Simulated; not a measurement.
Input:

ZnCdO₂:
```cif
data_CdO2Zn
_chemical_formula_sum 'Zn1 Cd1 O2'
_space_group_name_H-M_alt 'P 1'
_space_group_IT_number 1
_cell_length_a 3.38052
_cell_length_b 3.38052
_cell_length_c 5.62302
_cell_angle_alpha 90.000
_cell_angle_beta 90.000
_cell_angle_gamma 120.000
loop_
_space_group_symop_operation_xyz
  'x, y, z'
loop_
_atom_site_label
_atom_site_type_symbol
_atom_site_fract_x
_atom_site_fract_y
_atom_site_fract_z
_atom_site_occupancy
Zn1 Zn 0.00000 0.00000 0.99646 1
Cd1 Cd 0.66667 0.33333 0.48920 1
O1 O 0.66667 0.33333 0.09821 1
O2 O 0.00000 0.00000 0.65213 1
```

This is the r²SCAN-relaxed structure.

Problem. All from plane-wave PAW r²SCAN, unless another level is named. Give the Born charges (a third of the trace).

Solution. Zn +2.22, Cd +2.26, O -2.27 to -2.21 e.

Problem. What about the static dielectric constant ε0 (ions relaxed, cell fixed)?

Solution. 11.8 (xx = yy), 10.8 (zz).

Problem. Predict the Bader charges.

Solution. Zn +1.28, Cd +1.19, O -1.25 to -1.23 e.

Space group P3m1. The workflow started from a Materials Project entry (that database holds measured and hypothetical structures alike); the Crystallography Open Database copy checked does not list it. Its standing as an ambient phase is unchecked. The r²SCAN relaxation kept the symmetry of its start; of distortions, only those at the zone centre were tested. Spin–orbit coupling is left out wherever it is not named.

Potentials: the later of the program's two PAW sets.
